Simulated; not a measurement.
An input:

Input:
```yaml
crystal:
  lattice:
    - [2.5278329228, 0.0, 0.0]
    - [-1.2639164614, 2.1891675277, 0.0]
    - [0.0, 0.0, 44.0]
  periodic: [true, true, false]
  atoms:
    - { symbol: C, position: [0.3333333333, 0.6666666667, 0.4243506213] }
    - { symbol: C, position: [0.6666666667, 0.3333333333, 0.435428169] }
    - { symbol: C, position: [0.6666666667, 0.3333333333, 0.47073074] }
    - { symbol: C, position: [0.0, 0.0, 0.4824172378] }
    - { symbol: C, position: [0.0, 0.0, 0.5175827622] }
    - { symbol: C, position: [0.3333333333, 0.6666666667, 0.52926926] }
    - { symbol: C, position: [0.3333333333, 0.6666666667, 0.564571831] }
    - { symbol: C, position: [0.6666666667, 0.3333333333, 0.5756493787] }
    - { symbol: H, position: [0.3333333333, 0.6666666667, 0.3991426586] }
    - { symbol: H, position: [0.6666666667, 0.3333333333, 0.6008573414] }
kpoints:
  mp_grid: { grid: [18, 18, 1] }
basis: { xc_grid: 2 }
hamiltonian:
  xc: pbe
  pseudopotentials: { kind: paw }
scf:
  occupations: { method: fixed }
output:
  optics: { e_range: [0.0, 10.0], de: 0.05, sigma: 0.1, bands: { spectra_wanted_up_to: 8 eV } }
```

Question: How many symmetry operations and irreducible k-points will the run report?

Answer: 12 operations, 37 of 324 k-points.

Question: With a cutoff of 420 eV, how many plane waves at Γ?

Answer: 4809.

It took about 3 core-minutes (a rough figure) on shared server cores.

Space group P-3m1 (diamond (111) sheet of 4 bilayers). The layer was typed in or built on a layer type; whether it exists free-standing was not checked. The cell was relaxed with PBE under the symmetry of its start; whether a distortion lowers the energy is not shown.

Potentials: the later of the program's two PAW sets.

The program is a plane-wave DFT code.
